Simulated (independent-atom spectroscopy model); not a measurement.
Calculated for a thin film: kinematic factor at the mean atomic weight, Rutherford cross section in the laboratory frame with L'Ecuyer screening, area = atoms × cross section. Energy loss, isotope splitting and nuclear resonances are left out, resolution is ideal, and atoms about as light as the ion give no peak. Conditions: 0.3 MeV ¹H ions, scattering angle 165°.

Q: Which composition gives this spectrum?

```
energy (keV)  relative intensity
       280.4                80.5
       293.3               100.0
```

In this model the signal per atom, relative to the largest, is 0.161 for the peak at 280.4, 1.00 for the peak at 293.3.

A. Lu₂Ni₃
B. LuNi
C. LuNi₂
D. LuNi₅

A: D. Assignments: 280.4 Ni, 293.3 Lu. Intensity over signal per atom gives Ni 80.5/0.161 ≈ 500, Lu 100.0/1.00 ≈ 100, in the ratio 5 : 1.
